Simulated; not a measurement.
# What a change of settings does to a run on HfCd

Structure from Materials Project entry mp-1007758 (possibly hypothetical), not relaxed further.

First run: DFT, r2SCAN, PAW with the program's default frozen-core files, scalar-relativistic.

Command: `dft run input.yaml --threads 1 --pin off --max-ram 4096MiB --backend cpu --events-out ev --progress --plain --runs-dir out` The run took 110 s on 1 thread of Intel(R) Xeon(R) Platinum 8259CL CPU @ 2.50GHz (Skylake/Cascade Lake), with other jobs on the host.

```yaml
crystal:
  lattice:
    - [3.0472637, 0.0, 0.0]
    - [0.0, 3.0472637, 0.0]
    - [0.0, 0.0, 9.16246376]
  atoms:
    - { symbol: Hf, position: [0.0, 0.5, 0.88164167] }
    - { symbol: Hf, position: [0.5, 0.0, 0.11835833] }
    - { symbol: Cd, position: [0.0, 0.5, 0.37747433] }
    - { symbol: Cd, position: [0.5, 0.0, 0.62252567] }
kpoints:
  mp_grid: { grid: [12, 12, 4] }
  band_path:
    path:
      - [0.0, 0.0, 0.0]
      - [0.0, 0.5, 0.0]
      - [0.5, 0.5, 0.0]
      - [0.0, 0.0, 0.0]
      - [0.0, 0.0, 0.5]
      - [0.0, 0.5, 0.5]
      - [0.5, 0.5, 0.5]
      - [0.0, 0.0, 0.5]
      - [0.0, 0.5, 0.0]
    npoints: 14
scf:
  occupations: { method: fermi_dirac, width: 0.08 }
hamiltonian:
  xc: r2scan
  pseudopotentials: { kind: paw }
output:
  forces: true
  stress: true
  eigenvalues: true
  efg: { contact_densities: true }
  populations: true
  bader: true
  dos: { projected: true, de: 0.2, e_range: [-14, 8] }
  write_density: true
  write_potential: true
  elf: true
  volumetric_format: npy
```

Result: converged; pressure 0.28 GPa; largest force 0.047 eV/Å; no gap on the k mesh; 9 SCF iterations.

No spin–orbit coupling, which matters for the heavy atoms here.

The input is then changed:

```diff
@@ -24,5 +24,5 @@
     npoints: 14
 scf:
-  occupations: { method: fermi_dirac, width: 0.08 }
+  occupations: { method: fermi_dirac, width: 0.2 }
 hamiltonian:
   xc: r2scan
@@ -34,9 +34,3 @@
   efg: { contact_densities: true }
   populations: true
-  bader: true
-  dos: { projected: true, de: 0.2, e_range: [-14, 8] }
-  write_density: true
-  write_potential: true
-  elf: true
-  volumetric_format: npy
```

Task: What does the second run give?

Result: It converged; energy at zero smearing +0.9 meV/atom from the first run; pressure 0.63 GPa; largest force 0.192 eV/Å; no gap on the k mesh; 9 SCF iterations.
